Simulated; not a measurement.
A run. Input:

Input:
```yaml
crystal:
  lattice:
    - [0.0, 2.1649949889, 2.1649949889]
    - [2.1649949889, 0.0, 2.1649949889]
    - [2.1649949889, 2.1649949889, 0.0]
  atoms:
    - { symbol: Li, position: [0.0, 0.0, 0.0] }
kpoints:
  mp_grid: { grid: [16, 16, 16] }
basis: { xc_grid: 2 }
hamiltonian:
  xc: pbesol
  pseudopotentials: { paw: { folder: ./paw }, kind: paw }
scf:
  occupations: { method: gaussian, width: 0.1 }
relax:
  f_tol: 0.01
  max_steps: 60
  cell: { stress_tol: 0.008 }
output: { eigenvalues: true }
```

Output (shortened):

```
Pseudopotential: Li, paw, valence charge 3
Functional definition: PBEsol
Crystal: 1 atoms, lattice volume = 20.296 Å³
Basis set: ecut = 420 eV, 411 PW (Γ), exchange–correlation on 48×48×48 points (8 copies of the dense FFT grid, shifted against one another)
Bands: 6, of which v1, the nominal top of the filled ones, is band 2 counted from 1 (1 counted from 0)
Symmetry: 48 space group operations
Space group: Fm-3m (ITA 225), of the structure as read, at distance tolerance 2.7e-5 Å
k-points: 145 of 4096
SCF iter   1: F=—  HF=-203.008583 eV  |F-HF|=—  |Δ(HF+E_count)|=         —  Δρ=4.16e-3  dr2=4.09e-3  ethr=3.10e-3  ⟨swp⟩=3.8  Hψ=6559  notcnv=0
preconditioner: auto → none
SCF iter   2: F=—  HF=-203.003052 eV  |F-HF|=—  |Δ(HF+E_count)|=   5.53e-3  Δρ=1.88e-3  dr2=9.37e-4  ethr=1.36e-4  ⟨swp⟩=1.5  Hψ=2117  notcnv=0  defer=17
SCF iter   3: F=—  HF=-203.002636 eV  |F-HF|=—  |Δ(HF+E_count)|=   4.16e-4  Δρ=1.65e-4  dr2=2.81e-6  ethr=3.12e-5  ⟨swp⟩=2.0  Hψ=965  notcnv=0  defer=17
SCF iter   4: F=—  HF=-203.002640 eV  |F-HF|=—  |Δ(HF+E_count)|=   4.12e-6  Δρ=1.10e-5  dr2=1.29e-8  ethr=3.33e-9  ⟨swp⟩=4.9  Hψ=4325  notcnv=0
SCF iter   5: F=-203.002640 eV  HF=-203.002640 eV  |F-HF|=1.49e-10  |Δ(HF+E_count)|=   1.99e-8  Δρ=7.91e-7  dr2=6.07e-11  ethr=4.28e-10  ⟨swp⟩=1.1  Hψ=2303  notcnv=0
SCF 1 converged in 5 iterations: F = -203.002640 eV  dr2 = 6.07e-11
relax step   1: F+E_penalty+E_count = -203.00264017 eV  Δ(F+E_penalty+E_count) = +0.000e0 eV  max|allowed force component| = 0.000e0 eV/Å  Δτ_max = 0.0000 Å  P = -0.076 GPa  Ω = 20.296 Å³  (5 SCF iters, dr2 threshold 1.00e-7 eV, accepted)
Crystal: 1 atoms, lattice volume = 20.244 Å³
iter 1 solved again at ethr=1.68e-9 eV; its pass at ethr=3.10e-3 eV (dr2=5.04e-8 eV) is discarded
SCF iter   1: F=—  HF=-203.002660 eV  |F-HF|=—  |Δ(HF+E_count)|=         —  Δρ=1.43e-5  dr2=4.96e-8  ethr=1.68e-9  ⟨swp⟩=2.2  Hψ=8718  notcnv=0
preconditioner: auto → none
SCF iter   2: F=-203.002660 eV  HF=-203.002660 eV  |F-HF|=1.46e-8  |Δ(HF+E_count)|=   1.77e-7  Δρ=7.20e-6  dr2=1.23e-8  ethr=4.77e-10  ⟨swp⟩=2.2  Hψ=2440  notcnv=0
SCF 2 converged in 2 iterations: F = -203.002660 eV  dr2 = 1.23e-8
relax step   2: F+E_penalty+E_count = -203.00265950 eV  Δ(F+E_penalty+E_count) = -1.933e-5 eV  max|allowed force component| = 0.000e0 eV/Å  Δτ_max = 0.0000 Å  P = -0.042 GPa  Ω = 20.244 Å³  energy of the carried Pulay correction = +5.135e-7 eV  (2 SCF iters, …
Crystal: 1 atoms, lattice volume = 20.181 Å³
iter 1 solved again at ethr=5.21e-9 eV; its pass at ethr=3.10e-3 eV (dr2=1.56e-7 eV) is discarded
SCF iter   1: F=—  HF=-203.002669 eV  |F-HF|=—  |Δ(HF+E_count)|=         —  Δρ=2.52e-5  dr2=1.54e-7  ethr=5.21e-9  ⟨swp⟩=2.3  Hψ=8697  notcnv=0
preconditioner: auto → none
SCF iter   2: F=—  HF=-203.002668 eV  |F-HF|=—  |Δ(HF+E_count)|=   2.85e-7  Δρ=1.28e-5  dr2=3.85e-8  ethr=5.15e-9  ⟨swp⟩=1.0  Hψ=876  notcnv=0
SCF iter   3: F=-203.002668 eV  HF=-203.002668 eV  |F-HF|=4.97e-12  |Δ(HF+E_count)|=   4.17e-8  Δρ=3.91e-7  dr2=9.86e-12  ethr=1.46e-10  ⟨swp⟩=2.0  Hψ=2624  notcnv=0
SCF 3 converged in 3 iterations: F = -203.002668 eV  dr2 = 9.86e-12
relax step   3: F+E_penalty+E_count = -203.00266823 eV  Δ(F+E_penalty+E_count) = -8.729e-6 eV  max|allowed force component| = 0.000e0 eV/Å  Δτ_max = 0.0000 Å  P = +0.001 GPa  Ω = 20.181 Å³  energy of the carried Pulay correction = +1.148e-6 eV  (3 SCF iters, …
Crystal: 1 atoms, lattice volume = 20.181 Å³
iter 1 solved again at ethr=4.55e-10 eV; its pass at ethr=3.10e-3 eV (dr2=1.37e-8 eV) is discarded
SCF iter   1: F=—  HF=-203.002667 eV  |F-HF|=—  |Δ(HF+E_count)|=         —  Δρ=3.83e-7  dr2=3.19e-12  ethr=4.55e-10  ⟨swp⟩=3.1  Hψ=9420  notcnv=0
preconditioner: auto → none
SCF iter   2: F=—  HF=-203.002667 eV  |F-HF|=—  |Δ(HF+E_count)|=   1.28e-7  Δρ=1.81e-7  dr2=6.10e-13  ethr=1.06e-13 (applied; sched 1.00e-12)  ⟨swp⟩=2.0  Hψ=1101  notcnv=0
SCF iter   3: F=-203.002667 eV  HF=-203.002667 eV  |F-HF|=8.53e-14  |Δ(HF+E_count)|=  3.55e-12  Δρ=1.91e-8  dr2=1.58e-14  ethr=1.00e-12  ⟨swp⟩=3.6  Hψ=1911  notcnv=0
SCF 4 converged in 3 iterations: F = -203.002667 eV  dr2 = 1.58e-14
relax step   4: F+E_penalty+E_count = -203.00266697 eV  Δ(F+E_penalty+E_count) = +1.259e-6 eV  max|allowed force component| = 0.000e0 eV/Å  Δτ_max = 0.0000 Å  P = +0.001 GPa  Ω = 20.181 Å³  stress off target by 8.34e-4 GPa  SCF on the basis re-selected at …
basis re-selected at this cell: Δ(F+E_penalty+E_count) = +1.259e-6 eV, ΔP = +0.000 GPa vs the last step
SCF converged after 3 iterations
Stability not checked: this state was not tested for a lower state beside it, because too few of the mixer's solves of this state at the end of the SCF gave a …
Free energy (F): -203.002667 eV
Harris-Foulkes:  -203.002667 eV  (|F-HF|=8.53e-14)
Internal energy: -203.000449 eV  (E = F + TS)
E sigma→0 (E₀):  -203.001558 eV
Entropy (-TS):   -0.002218 eV (-2.218 meV/atom)
Fermi energy:    0.996262 eV
--- Per-component energies (eV) ---
  E_band       = -90.159155
  E_kinetic    = 15.630821
  E_local      = -139.730189  (includes V_loc(G=0)·N_el)
  E_nonlocal   = -19.706516
  E_hartree    = 40.212952
  E_xc         = -8.120757
  E_vxc        = -10.528358  (∫ρ·V_xc dr)
  E_paw        = -22.544832  (= ΣΔE_a)
  E_vpaw       = -16.251074  (= ΣTr[D̂ρ^β])
  E_aug_tail   = 0.000254  (compensation charges beyond the density's cutoff)
  E_ewald      = -68.742185
  E_smearing   = -0.002218  (= −TS)
  E_closure    = 0.000000  (closes the sum)
  Σ components = -203.002667   (vs F -203.002667, Δ=0.00e0)
  [band-id]    e_kinetic+e_local+e_nonlocal+2·e_hartree+e_vxc+e_vpaw+e_augmentation_tail = -90.159156   (vs E_band -90.159155, Δ=-1.16e-6)
--- Forces (eV/Å), atoms counted from 1 ---
  atom   1  Li     0.00000000     0.00000000     0.00000000
  max |Σ_I F_I| component: 0.0 eV/Å
--- Stress (GPa, compression-positive) ---
        0.000834       0.000000       0.000000
        0.000000       0.000834       0.000000
        0.000000       0.000000       0.000834
  P = ⅓ Tr σ = 0.0008 GPa (0.008 kbar)
--- Band table (eV; the first three rows and the last of 145) ---
  k-point 0: bands = ["-44.9131", "-2.5516", "15.4760", "15.4760", "15.4760", "19.2614"]
  k-point 1: bands = ["-44.9124", "-2.4816", "14.6749", "15.3083", "15.3083", "18.6088"]
  k-point 2: bands = ["-44.9103", "-2.2717", "12.9027", "14.9348", "14.9348", "18.5251"]
  k-point 144: bands = ["-44.8875", "4.5272", "4.5272", "5.4213", "9.7783", "18.1588"]
--- Relaxed structure (3 steps of the walk, 3 accepted, 1 SCFs on fresh bases) ---
  F+E_penalty+E_count = -203.00266697 eV   max|allowed force component| = 0.000e0 eV/Å   (the final SCF, on the basis selected at the relaxed cell)
  cell:  # Å, volume = 20.1810 Å³
    - [0.0, 2.1609129029243825, 2.1609129029243825]
    - [2.1609129029243825, 0.0, 2.1609129029243825]
    - [2.1609129029243825, 2.1609129029243825, 0.0]
  atoms:
    - { symbol: Li, position: [0.0, 0.0, 0.0] }
```

Cost: around 6 core-seconds (rough) on shared cores.

The first step of the workflow began from a Materials Project structure, measured or hypothetical; the Crystallography Open Database files this formula in space group No. 225, but the cells were not matched. It is not the phase usual at ambient conditions (space group No. 229). The PBEsol relaxation kept the symmetry of its start; its stability against distortions is not shown here.

Potentials: the earlier of the program's two PAW sets. The files were generated under PBE; for other functionals the program regenerates the frozen cores, and for LDA and PBEsol the local potential too.

The program is a plane-wave DFT code.
